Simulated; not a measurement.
A bilayer cut from bulk As (A7 type, space group R-3m), in the bulk's stacking and in-plane cell, with 15 Å of vacuum. The upper layer (atoms 3 to 4) slides over the lower.

```
CELL_PARAMETERS angstrom
      3.78404     0.00000     0.00000
      1.89202     3.27708     0.00000
      0.00000     0.00000    19.65532
ATOMIC_POSITIONS crystal
  As 0.66667 0.66667 0.37931
  As 0.00000 0.00000 0.44578
  As 0.33333 0.33333 0.55422
  As 0.66667 0.66667 0.62069
```

In-plane vectors a = (3.784, 0.000) Å, b = (1.892, 3.277) Å, area 12.40 Å². The shift is s times the vector a (length 3.784 Å), so s = 1 restores the start. Atoms relax along the normal only. γ = [E(shift) − E(0)] / area.

All values below come from PBE-D3(BJ) (plane waves to 420 eV, PAW, scalar-relativistic). k mesh 10×10×1 (Γ-centred), Fermi-Dirac smearing 0.05 eV. Energies are extrapolated to zero smearing. As was relaxed with its symmetry unable to fall. The PAW data are the program's earlier set. The zero of γ is zero shift. The last digit holds for this mesh only.

| s | γ (mJ/m²) |
|---|---|
| 0.000 | 0 |
| 0.083 | 56 |
| 0.167 | 179 |
| 0.250 | 283 |
| 0.333 | withheld |
| 0.417 | 362 |
| 0.500 | 370 |
| 0.583 | 362 |
| 0.667 | withheld |
| 0.750 | 283 |
| 0.833 | 179 |
| 0.917 | 56 |

### Question
Fit a Fourier form (three harmonics of 1 − cos and sin) to the given rows and predict γ at s = 0.667.

### Answer
Least squares on the 10 given rows: γ = (176.4)·[1 − cos(2πs)] + (49.1)·[1 − cos(4πs)] + (8.5)·[1 − cos(6πs)], in mJ/m²; root-mean-square residual 0.3 mJ/m². At 0.667 the fit gives 338 mJ/m²; the calculation gives 338 mJ/m², the same to the digits shown. 

(The slope of γ gives the shear force per area between the displaced halves; near zero shift its curvature is an elastic stiffness.)
